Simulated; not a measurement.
A comparison from first-principles data. The pitch of a micro-beam scales with √(E/ρ), and the ratio of shear to bulk modulus hints at brittleness.

The yardstick is sapphire. A doubly clamped beam 10 μm long and 500 nm thick, first flexural mode, no residual stress.

Where the numbers come from: K, G: r²SCAN, elastic tensor, Hill average; density, volume per atom: r²SCAN, relaxed cell.

Runs started from generated or typed cells of the structure named: ZrN; WC. Magnetic states: MnSi ferromagnetic, the lowest of the collinear orders tried. Functionals of the SCAN family are commonly reported to give itinerant 3d magnets too large moments and volumes. Spin–orbit coupling is left out unless named.

Definitions used: Pugh ratio k = G/K (over about 0.57 points to brittle, under it to ductile behaviour); E = 9KG/(3K + G); bar speed = √(E/ρ); f = 1.028 √(E/ρ) t/L², in MHz for km/s, nm and μm.

```csv
crystal,K (GPa),G (GPa),density (g/cm³),V (Å³/atom),k = G/K,E (GPa),bar speed (km/s),beam frequency (MHz)
ZrN (rock salt),263,159,7.25,12.06,(withheld),(withheld),(withheld),(withheld)
β-Si3N4,255,131,3.20,10.40,0.51,335.5,10.24,52.6
MnSi (P2₁3),179,105,5.83,11.82,(withheld),(withheld),(withheld),(withheld)
"sapphire (α-Al2O3), reference",256,165,3.99,8.50,0.64,407.5,10.11,52.0
WC (P-6m2),403,298,15.61,10.41,(withheld),(withheld),(withheld),(withheld)
```

**Question.** Some entries are withheld; supply them.

**Answer.** 
- WC: k = 298/403 = 0.74; E = 9 × 403 × 298/(3 × 403 + 298) = 717.2 GPa; bar speed: √(717.2/15.61) = 6.78 km/s; f = 1.028 × 6.78 × 500/10² = 34.8 MHz.
- MnSi: k = 105/179 = 0.59; E = 9 × 179 × 105/(3 × 179 + 105) = 263.5 GPa; bar speed: √(263.5/5.83) = 6.72 km/s; f = 1.028 × 6.72 × 500/10² = 34.5 MHz.
- ZrN: k = 159/263 = 0.60; E = 9 × 263 × 159/(3 × 263 + 159) = 397.0 GPa; bar speed: √(397.0/7.25) = 7.40 km/s; f = 1.028 × 7.40 × 500/10² = 38.0 MHz.

Ranking by beam frequency, highest first: β-Si3N4 (52.6 ± 1.2) ≈ sapphire (52.0 ± 1.1), ZrN (38.0 ± 0.83), WC (34.8 ± 0.74) ≈ MnSi (34.5 ± 0.76). The ± follows from allowances picked for this note (K 5 %, G 5 %, density 1 %), carried to first order and added in quadrature; ≈ joins neighbours closer than their two ± added in quadrature. 0 of the 4 others clearly beat the reference on this figure.

Polycrystal averages of solids that hold B, C, N, O or Si, with a universal anisotropy index under 0.8. Film stress and anchors shift real frequencies, and Pugh's ratio is a rule of thumb. Where several phases of a formula are at hand, those over 0.1 eV/atom above the lowest were not drawn (by r²SCAN where it compared them, else by the largest value; a layered or molecular lowest phase counts only with a dispersion term); other phases could lie lower still. Rows were sampled with a lean to familiar crystals, related or not, whatever their agreement with measurement; tables with many equal figures were not kept. Limits of the draw: G over 60 GPa and over half of K, three elements at most and B, C, N, O or Si among them, no carbonates, anisotropy index under 0.8; for moduli and speeds, an anisotropy index under 2.5, no layered crystals; no unfamiliar magnets, and cubic perovskites only if shown or known to be stable. As a rule kept out of such tables: 4f compounds, open-shell compounds run without a Hubbard term, cells found unstable in the tests at hand, cells close to a higher symmetry, and runs set to a pressure or over 12 % in volume from the crystal's fullest run.
